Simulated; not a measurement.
A run. Input:

Input:
```yaml
crystal:
  lattice:
    - [3.8387800998, 0.0, 0.0]
    - [0.0, 3.8387800998, 0.0]
    - [0.0, 0.0, 4.7829749507]
  atoms:
    - { symbol: Ti, position: [0.5, 0.5, 0.5979575069] }
    - { symbol: Pb, position: [0.0, 0.0, 0.1569980422] }
    - { symbol: O, position: [0.0, 0.5, 0.4867672749] }
    - { symbol: O, position: [0.5, 0.0, 0.4867672749] }
    - { symbol: O, position: [0.5, 0.5, 0.9617099012] }
kpoints:
  mp_grid: { grid: [6, 6, 5] }
  band_path:
    path:
      - [[0.0, 0.0, 0.0], [0.0, 0.5, 0.0], [0.5, 0.5, 0.0], [0.0, 0.0, 0.0], [0.0, 0.0, 0.5], [0.0, 0.5, 0.5], [0.5, 0.5, 0.5], [0.0, 0.0, 0.5]]  # Γ-X-M-Γ-Z-R-A-Z
      - [[0.0, 0.5, 0.0], [0.0, 0.5, 0.5]]  # X-R
      - [[0.5, 0.5, 0.0], [0.5, 0.5, 0.5]]  # M-A
      - [VBM, CBM]
    npoints: 8
basis: { xc_grid: 2 }
hamiltonian:
  xc: pbe
  pseudopotentials: { paw: { folder: ./paw }, kind: paw_fr }
magnetization: { noncollinear: true, spin_orbit: true }
scf:
  n_extra_bands: 12
  convergence: { dr2_threshold: 0.0000000001 }
  occupations: { method: gaussian, width: 0.01 }
checkpoint: { write: soc.run }
output: { eigenvalues: true }
```

Output (shortened):

```
Pseudopotential: Ti, paw, valence charge 12
Pseudopotential: Pb, paw, valence charge 14
Pseudopotential: O, paw, valence charge 6
Functional definition: PBE
non-collinear run that drives no moment, with spin-orbit …
Crystal: 5 atoms, lattice volume = 70.483 Å³
Basis set: ecut = 420 eV, 1383 PW (Γ), exchange–correlation on 54×54×64 points (8 copies of the dense FFT grid, shifted against one another)
Bands: 56, of which v1, the nominal top of the filled ones, is band 44 counted from 1 (43 counted from 0)
Symmetry: 8 space group operations + 8 with time reversal
k-points: 30 of 180 (time reversal used)
Projection manifold: j_resolved (fully-relativistic pseudo-atomic orbitals)
SCF iter   1: F=—  HF=-16154.591747 eV  |F-HF|=—  |Δ(HF+E_count)|=         —  Δρ=6.20e-2  dr2=4.82e0  dr2_m=0.00e0 (ungated)  ethr=3.10e-3  |M|=0.00e0 ∫|m|=0.00e0 μB  |m|>n=0.0e0 m-floor=0.0e0 τ_xc=0.0e0  β_m=0.30  ⟨swp⟩=6.7  Hψ=7816  notcnv=0
preconditioner: auto → Resta (q_TF=auto, 2.522 Å⁻¹)
spin=Noncollinear: Resta preconditioning applied to the charge; magnetization (m_x, m_y, m_z) channels mix plain (no charge-response kernel on spin).
SCF iter   2: F=—  HF=-16153.895941 eV  |F-HF|=—  |Δ(HF+E_count)|=   6.96e-1  Δρ=4.02e-2  dr2=1.73e0  dr2_m=0.00e0 (ungated)  ethr=3.10e-3  |M|=0.00e0 ∫|m|=0.00e0 μB  |m|>n=0.0e0 m-floor=0.0e0 τ_xc=0.0e0  β_m=0.46  ⟨swp⟩=3.5  Hψ=3220  notcnv=0  defer=160
SCF iter   3: F=—  HF=-16153.606463 eV  |F-HF|=—  |Δ(HF+E_count)|=   2.89e-1  Δρ=3.05e-2  dr2=7.34e-1  dr2_m=0.00e0 (ungated)  ethr=3.10e-3  |M|=0.00e0 ∫|m|=0.00e0 μB  |m|>n=0.0e0 m-floor=0.0e0 τ_xc=0.0e0  β_m=0.43  ⟨swp⟩=2.9  Hψ=2689  notcnv=0  defer=160
SCF iter   4: F=—  HF=-16153.510852 eV  |F-HF|=—  |Δ(HF+E_count)|=   9.56e-2  Δρ=1.06e-2  dr2=5.48e-2  dr2_m=0.00e0 (ungated)  ethr=1.67e-3  |M|=0.00e0 ∫|m|=0.00e0 μB  |m|>n=0.0e0 m-floor=0.0e0 τ_xc=0.0e0  β_m=0.59  ⟨swp⟩=2.9  Hψ=2258  notcnv=0  defer=150
SCF iter   5: F=—  HF=-16153.517752 eV  |F-HF|=—  |Δ(HF+E_count)|=   6.90e-3  Δρ=4.07e-3  dr2=1.05e-2  dr2_m=0.00e0 (ungated)  ethr=1.25e-4  |M|=0.00e0 ∫|m|=0.00e0 μB  |m|>n=0.0e0 m-floor=0.0e0 τ_xc=0.0e0  β_m=0.57  ⟨swp⟩=3.2  Hψ=2562  notcnv=0  defer=150
SCF iter   6: F=—  HF=-16153.518356 eV  |F-HF|=—  |Δ(HF+E_count)|=   6.05e-4  Δρ=1.54e-3  dr2=1.96e-3  dr2_m=0.00e0 (ungated)  ethr=2.39e-5  |M|=0.00e0 ∫|m|=0.00e0 μB  |m|>n=0.0e0 m-floor=0.0e0 τ_xc=0.0e0  β_m=0.69  ⟨swp⟩=2.5  Hψ=2311  notcnv=0  defer=150
SCF iter   7: F=—  HF=-16153.519532 eV  |F-HF|=—  |Δ(HF+E_count)|=   1.18e-3  Δρ=8.96e-4  dr2=7.05e-4  dr2_m=0.00e0 (ungated)  ethr=4.45e-6  |M|=0.00e0 ∫|m|=0.00e0 μB  |m|>n=0.0e0 m-floor=0.0e0 τ_xc=0.0e0  β_m=0.81  ⟨swp⟩=3.4  Hψ=3032  notcnv=0  defer=150
SCF iter   8: F=—  HF=-16153.519528 eV  |F-HF|=—  |Δ(HF+E_count)|=   3.28e-6  Δρ=1.68e-4  dr2=3.00e-5  dr2_m=0.00e0 (ungated)  ethr=1.60e-6  |M|=0.00e0 ∫|m|=0.00e0 μB  |m|>n=0.0e0 m-floor=0.0e0 τ_xc=0.0e0  β_m=0.91  ⟨swp⟩=2.1  Hψ=2269  notcnv=0  defer=150
SCF iter  14: F=-16153.519544 eV  HF=-16153.519544 eV  |F-HF|=9.09e-12  |Δ(HF+E_count)|=  3.64e-12  Δρ=1.73e-7  dr2=1.79e-11  dr2_m=0.00e0 (ungated)  ethr=1.00e-12  |M|=0.00e0 ∫|m|=0.00e0 μB  |m|>n=0.0e0 m-floor=0.0e0 τ_xc=0.0e0  ⟨swp⟩=11.6  Hψ=6806  notcnv=0
SCF 1 converged in 14 iterations: F = -16153.519544 eV  dr2 = 1.79e-11
NSCF: frozen V_eff on 40 k-points
NSCF: frozen V_eff on 40 k-points
NSCF: frozen V_eff on 40 k-points
NSCF: frozen V_eff on 32 k-points
NSCF: frozen V_eff on 12 k-points
NSCF: frozen V_eff on 12 k-points
NSCF: frozen V_eff on 8 k-points
NSCF: frozen V_eff on 16 k-points
NSCF: frozen V_eff on 3 k-points
NSCF: frozen V_eff on 3 k-points
NSCF: frozen V_eff on 11 k-points
NSCF: frozen V_eff on 84 k-points
SCF converged after 14 iterations
Magnetization: |M| = 0.0000 μB,  M = (+0.0000, +0.0000, +0.0000) μB
Absolute magnetization: 0.0000 μB (∫|m|)
  site 0: m = (+0.0000, +0.0000, +0.0000) μB, |m| = 0.0000 μB  (R = 0.72 Å)
  site 1: m = (+0.0000, +0.0000, +0.0000) μB, |m| = 0.0000 μB  (R = 1.02 Å)
  site 2: m = (+0.0000, +0.0000, +0.0000) μB, |m| = 0.0000 μB  (R = 0.82 Å)
  site 3: m = (+0.0000, +0.0000, +0.0000) μB, |m| = 0.0000 μB  (R = 0.82 Å)
  site 4: m = (+0.0000, +0.0000, +0.0000) μB, |m| = 0.0000 μB  (R = 0.72 Å)
Free energy (F): -16153.519544 eV
Harris-Foulkes:  -16153.519544 eV  (|F-HF|=9.09e-12)
Internal energy: -16153.519544 eV  (E = F + TS)
E sigma→0 (E₀):  -16153.519544 eV
Fermi energy:    9.811005 eV
--- Per-component energies (eV) ---
  E_band       = -240.852508
  E_kinetic    = 1076.901602
  E_local      = -3046.060824  (includes V_loc(G=0)·N_el)
  E_nonlocal   = 517.939022
  E_hartree    = 1166.321783
  E_xc         = -539.259460
  E_vxc        = -560.283435  (∫ρ·V_xc dr)
  E_paw        = -11955.720863  (= ΣΔE_a)
  E_vpaw       = -561.994655  (= ΣTr[D̂ρ^β])
  E_aug_tail   = 0.002209  (compensation charges beyond the density's cutoff)
  E_ewald      = -3373.643012
  E_smearing   =  0.000000  (= −TS)
  E_closure    =  0.000000  (closes the sum)
  Σ components = -16153.519544   (vs F -16153.519544, Δ=0.00e0)
  [band-id]    e_kinetic+e_local+e_nonlocal+2·e_hartree+e_vxc+e_vpaw+e_augmentation_tail = -240.852515   (vs E_band -240.852508, Δ=-7.57e-6)
--- Band table (eV; the first three rows and the last of 30) ---
  k-point 0: bands = ["-47.8387", "-47.8387", "-24.5964", "-24.5964", "-23.9849", "-23.9849", "-23.8625", "-23.8625", "-9.1109", "-9.1109", "-8.4607", "-8.4607", "-8.1860", "-8.1860", "-7.6949", "-7.6949", "-7.6855", "-7.6855", "-5.5609", "-5.5609", …
  k-point 1: bands = ["-47.8387", "-47.8387", "-24.5971", "-24.5971", "-23.9857", "-23.9857", "-23.8624", "-23.8624", "-9.0655", "-9.0655", "-8.4546", "-8.4546", "-8.1822", "-8.1822", "-7.7058", "-7.7058", "-7.6984", "-7.6984", "-5.5619", "-5.5619", …
  k-point 2: bands = ["-47.8387", "-47.8387", "-24.5982", "-24.5982", "-23.9871", "-23.9871", "-23.8623", "-23.8623", "-8.9875", "-8.9875", "-8.4447", "-8.4447", "-8.1757", "-8.1757", "-7.7436", "-7.7436", "-7.7042", "-7.7042", "-5.5646", "-5.5646", …
  k-point 29: bands = ["-47.8355", "-47.8355", "-24.6267", "-24.6267", "-24.0125", "-24.0125", "-23.9303", "-23.9303", "-8.5813", "-8.5813", "-8.4447", "-8.4447", "-7.9637", "-7.9637", "-7.5163", "-7.5163", "-7.4932", "-7.4932", "-5.4855", "-5.4855", …
```

Cost: about 90 core-seconds (a rough figure) on shared cores.

Space group P4mm. Its axis ratio c/a = 1.25 departs by over 6 % from that of the usual cell of this phase: another minimum, or an error of the functional. The cell was relaxed with PBE under the symmetry of its start; whether a distortion lowers the energy is not shown. No spin polarisation was allowed.

Potentials: the earlier of the program's two PAW sets.

The program is a plane-wave DFT code.
